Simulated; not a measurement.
## CeInCoH: settings compared

Launch command:

```bash
dft run input.yaml --threads 1 --pin off --max-ram 2560MiB --backend cpu --events-out ev --progress --plain --runs-dir out
```

The input file (plane waves):

```yaml
crystal:
  lattice:
    - [4.246129, 0.0, 0.0]
    - [0.0, 4.246129, 0.0]
    - [0.0, 0.0, 8.129656]
  atoms:
    - { symbol: Ce, position: [0.25, 0.25, 0.6709] }
    - { symbol: Ce, position: [0.75, 0.75, 0.3291] }
    - { symbol: H, position: [0.25, 0.75, 0.5] }
    - { symbol: H, position: [0.75, 0.25, 0.5] }
    - { symbol: In, position: [0.25, 0.25, 0.1643] }
    - { symbol: In, position: [0.75, 0.75, 0.8357] }
    - { symbol: Co, position: [0.75, 0.25, 0.0] }
    - { symbol: Co, position: [0.25, 0.75, 0.0] }
  symmetry: { tolerance: 0.0003 }
kpoints:
  mp_grid: { grid: [4, 4, 3], shift: [0, 0, 0] }
magnetization:
  spin_polarized: false
scf:
  occupations: { method: fermi_dirac }
hamiltonian:
  pseudopotentials: { kind: paw }
  xc: r2scan
basis:
  ecutwfc: 500
output:
  forces: true
  stress: true
  eigenvalues: true
relax:
  max_steps: 40
  cell: {}
```

Origin of the cell: a known structure type with other elements, at an estimated volume, so it need not be a known compound.

The smearing width isn't typed, so it takes its default of 0.1 eV.

Output of this run (shortened):

```
SCF iter   1: F=—  HF=-34708.390155 eV  Δρ=1.48e-1  dr2=2.92e1  dr2_τ=2.88e-1
SCF iter   2: F=—  HF=-34704.153261 eV  Δρ=2.82e-1  dr2=1.06e2  dr2_τ=1.42e0  defer=24  recentre
SCF iter   3: F=—  HF=-34704.332765 eV  Δρ=1.27e-1  dr2=2.37e1  dr2_τ=3.30e-1
SCF iter   4: F=—  HF=-34699.905210 eV  Δρ=4.81e-2  dr2=2.30e0  dr2_τ=1.31e-1
SCF iter   5: F=—  HF=-34702.119425 eV  Δρ=9.61e-3  dr2=9.21e-2  dr2_τ=1.75e-2
[… 12 lines left out …]
SCF iter  18: F=—  HF=-34699.230758 eV  Δρ=4.39e-5  dr2=2.53e-6  dr2_τ=2.06e-8
SCF iter  19: F=—  HF=-34699.230758 eV  Δρ=1.85e-5  dr2=5.59e-7  dr2_τ=5.63e-9
SCF iter  20: F=—  HF=-34699.230758 eV  Δρ=1.16e-5  dr2=1.91e-7  dr2_τ=3.40e-9
SCF iter  21: F=—  HF=-34699.230758 eV  Δρ=3.51e-6  dr2=1.70e-8  dr2_τ=1.24e-10
SCF iter  22: F=-34699.230758 eV  HF=-34699.230758 eV  Δρ=4.88e-6  dr2=4.56e-8  dr2_τ=2.59e-10
relax step   1: F+E_penalty+E_count = -34699.230758 eV  Δ(F+E_penalty+E_count) = +0.000e0 eV  max|allowed force component| = 4.872e-1 eV/Å  Δτ_max = 0.0000 Å  P = -3.911 GPa  Ω = 146.575 Å³ […]
relax step   2: F+E_penalty+E_count = -34699.554842 eV  Δ(F+E_penalty+E_count) = -3.241e-1 eV  max|allowed force component| = 2.738e-1 eV/Å  Δτ_max = 0.1079 Å  P = +0.281 GPa  Ω = 135.712 Å³ […]
relax step   3: F+E_penalty+E_count = -34699.682216 eV  Δ(F+E_penalty+E_count) = -1.274e-1 eV  max|allowed force component| = 3.236e-1 eV/Å  Δτ_max = 0.0664 Å  P = +1.504 GPa  Ω = 131.213 Å³ […]
relax step   4: F+E_penalty+E_count = -34699.721771 eV  Δ(F+E_penalty+E_count) = -3.955e-2 eV  max|allowed force component| = 1.237e-1 eV/Å  Δτ_max = 0.0467 Å  P = +0.885 GPa  Ω = 131.566 Å³ […]
relax step   5: F+E_penalty+E_count = -34699.723911 eV  Δ(F+E_penalty+E_count) = -2.139e-3 eV  max|allowed force component| = 1.798e-1 eV/Å  Δτ_max = 0.0267 Å  P = -0.695 GPa  Ω = 133.235 Å³ […]
relax step   6: F+E_penalty+E_count = -34699.728741 eV  Δ(F+E_penalty+E_count) = -4.830e-3 eV  max|allowed force component| = 1.048e-2 eV/Å  Δτ_max = 0.0183 Å  P = +0.045 GPa  Ω = 132.556 Å³ […]
relax step   7: F+E_penalty+E_count = -34699.728760 eV  Δ(F+E_penalty+E_count) = -1.851e-5 eV  max|allowed force component| = 1.659e-3 eV/Å  Δτ_max = 0.0019 Å  P = +0.010 GPa  Ω = 132.632 Å³ […]
relax step   8: F+E_penalty+E_count = -34699.726683 eV  Δ(F+E_penalty+E_count) = +2.077e-3 eV  max|allowed force component| = 1.553e-3 eV/Å  Δτ_max = 0.0000 Å  P = -0.014 GPa  Ω = 132.632 Å³  stress off target by 3.06e-2 GPa […]
SCF 9 converged in 10 iterations: F = -34699.726683 eV  dr2 = 3.82e-11
basis re-selected at this cell: Δ(F+E_penalty+E_count) = +2.077e-3 eV, ΔP = -0.024 GPa vs the last step (what re-selecting the basis moved, of the pressure what is left beyond the Pulay corre […]
SCF converged after 10 iterations
Free energy (F): -34699.726683 eV
Harris-Foulkes:  -34699.726683 eV  (|F-HF|=3.64e-11)
Internal energy: -34699.396424 eV  (E = F + TS)
E sigma→0 (E₀):  -34699.561553 eV
Entropy (-TS):   -0.330259 eV (-41.282 meV/atom)
Fermi energy:    13.489954 eV
--- Per-component energies (eV) ---
  E_band       = -678.529425
  E_kinetic    = 2177.472102
  E_local      = -12527.341733  (includes V_loc(G=0)·N_el)
  E_nonlocal   = 1556.700087
  E_hartree    = 5427.146539
  E_xc         = -1180.055822
  E_vxc        = -1262.652749  (∫ρ·V_xc dr)
  E_paw        = -22407.944214  (= ΣΔE_a)
  E_vpaw       = -1552.623493  (= ΣTr[D̂ρ^β])
  E_aug_tail   = -0.000741  (compensation charges beyond the density's cutoff)
  E_vtau       = 75.623990  (kinetic-family band-sum trace: ∫τ·v_τ [+ j·A + Jᵃ·Aᵃ] dr)
  E_ewald      = -7746.878075
  E_core_change = 1.505433  (= ΣΔE_core)
  E_smearing   = -0.330259  (= −TS)
  Σ components = -34699.726683   (vs F -34699.726683, Δ=0.00e0)
--- Forces (eV/Å), atoms counted from 1 ---
  atom   1  Ce     0.000000     0.000000    -0.000814
  atom   2  Ce     0.000000     0.000000     0.000814
  atom   3  H      0.000000     0.000000     0.000000
  atom   4  H      0.000000     0.000000    -0.000000
  atom   5  In     0.000000     0.000000    -0.001553
  atom   6  In     0.000000     0.000000     0.001553
  atom   7  Co     0.000000     0.000000     0.000000
  atom   8  Co     0.000000     0.000000     0.000000
  max |Σ_I F_I| component: 0.00e0 eV/Å
--- Stress (GPa, compression-positive) ---
       -0.005961       0.000000       0.000000
        0.000000      -0.005961       0.000000
        0.000000       0.000000      -0.030604
  P = ⅓ Tr σ = -0.0142 GPa (-0.142 kbar)
--- Relaxed structure (7 steps of the walk, 7 accepted, 1 SCFs on fresh bases) ---
  F+E_penalty+E_count = -34699.726683 eV   max|allowed force component| = 1.553e-3 eV/Å   (the final SCF, on the basis selected at the relaxed cell)
  cell:  # Å, volume = 132.6319 Å³
    - [4.291970, 0.0, 0.0]
    - [0.0, 4.291970, 0.0]
    - [0.0, 0.0, 7.200038]
  atoms:
    - { symbol: Ce, position: [0.250000, 0.250000, 0.675175] }
    - { symbol: Ce, position: [0.750000, 0.750000, 0.324825] }
    - { symbol: H, position: [0.250000, 0.750000, 0.5] }
    - { symbol: H, position: [0.750000, 0.250000, 0.5] }
    - { symbol: In, position: [0.250000, 0.250000, 0.187221] }
    - { symbol: In, position: [0.750000, 0.750000, 0.812779] }
    - { symbol: Co, position: [0.750000, 0.250000, 1.600e-19] }
    - { symbol: Co, position: [0.250000, 0.750000, 1.600e-19] }
```

The same input was run again with these changes:

1. `basis.xc_grid` default → 4; `crystal.symmetry` { tolerance: 0.0003 } → { detect: false }
2. `scf.occupations.method` fermi_dirac → cold; `scf.occupations.width` default → 0.1
3. `magnetization` { spin_polarized: false } → default; `crystal.atoms[0].spin` default → 2.0; `scf.max_iter` default → 60; typed moments: Ce1 2

```json
{"run": "base", "end": "converged", "SCF iterations": "107", "volume (Å³/atom)": "16.58", "max force component (eV/Å)": "0.002", "moment (μB)": "–", "ΔE(σ→0) (meV/atom)": "0"}
{"run": "1", "end": "converged", "SCF iterations": "141", "volume (Å³/atom)": "16.58", "max force component (eV/Å)": "0.003", "moment (μB)": "–", "ΔE(σ→0) (meV/atom)": "0.00"}
{"run": "2", "end": "converged", "SCF iterations": "125", "volume (Å³/atom)": "16.48", "max force component (eV/Å)": "0.004", "moment (μB)": "–", "ΔE(σ→0) (meV/atom)": "-1.31"}
{"run": "3", "end": "input refused", "SCF iterations": "0", "volume (Å³/atom)": "–", "max force component (eV/Å)": "–", "moment (μB)": "–", "ΔE(σ→0) (meV/atom)": "–"}
```

Energies are compared only where functional, datasets, charge and starting cell are the same.

Caveats of the base run: f shells without a U or exact exchange are poorly placed; no spin polarisation, so a magnetic state may lie lower; no spin-orbit coupling, though heavy elements are present; the k mesh is coarse if the cell is a metal; the relaxation held the start's symmetry, so the end may be a saddle point.

Run 1: the displaced walk ended near the symmetry of the start; the program displaced the start to leave a saddle point.

The base run took 87 s of wall time on 1 CPU thread(s) of a shared host, from the program's own first density.
